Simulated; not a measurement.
A plane-wave DFT run (scalar-relativistic PAW potentials unless the input names others): input and command.

```yaml
crystal:
  lattice:
    - [3.9587655182, 0.0, 0.0]
    - [-1.9793827591, 3.4283915064, 0.0]
    - [0.0, 0.0, 6.3146939791]
  atoms:
    - { symbol: Si, position: [0.6666666665, 0.3333333335, 0.8768782837] }
    - { symbol: Si, position: [0.3333333335, 0.6666666665, 0.3768782837] }
    - { symbol: Ge, position: [0.6666666669, 0.3333333331, 0.4981207163] }
    - { symbol: Ge, position: [0.3333333331, 0.6666666669, -0.0018792837] }
basis:
  ecutwfc: 420
kpoints:
  mp_grid: { grid: [12, 12, 6], kspacing: 0.3 }
hamiltonian:
  xc: pbe
scf:
  occupations: { method: gaussian, width: 0.02 }
  max_iter: 50
output:
  forces: true
  eigenvalues: true
  stress: true
```

```bash
dft run input.yaml --threads 1 --pin off --max-ram 2560MiB --backend cpu --events-out ev --progress --plain --runs-dir out
```

Task: What will the program do with this input?

Result: The program refuses it, because of a mesh typed together with a spacing (kpoints.mp_grid.kspacing: not typed → 0.3). Without that key it is accepted.

Abridged log:
```
Error: invalid value for `kpoints.mp_grid.kspacing`: mutually exclusive with `grid` — set one or the other
```